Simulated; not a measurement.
Q: Monolayer Mo2Cl2N (M2XT2 MXene (hcp sites)-type, P-3m1 in the vacuum cell, 5 atoms) is relaxed with the unnamed program at the r²SCAN+D4 level (PAW). What in-plane lattice and thickness result?

A: a = 3.122 Å; 5.95 Å between the outermost nuclei.

Electronic character: metallic. Work function: 4.72 eV. Gap with spin–orbit coupling: none. Bader charges: Cl -0.57, Mo +1.31, N -1.47 e.

The layer was typed in or built on a layer type; whether it exists free-standing was not checked. The r²SCAN+D4 relaxation kept the symmetry of its start; whether a distortion lowers the energy is not shown. The workflow began spin-polarised and lost its moments. Spin–orbit coupling is left out wherever it is not named.

Potentials: the later of the program's two PAW sets.
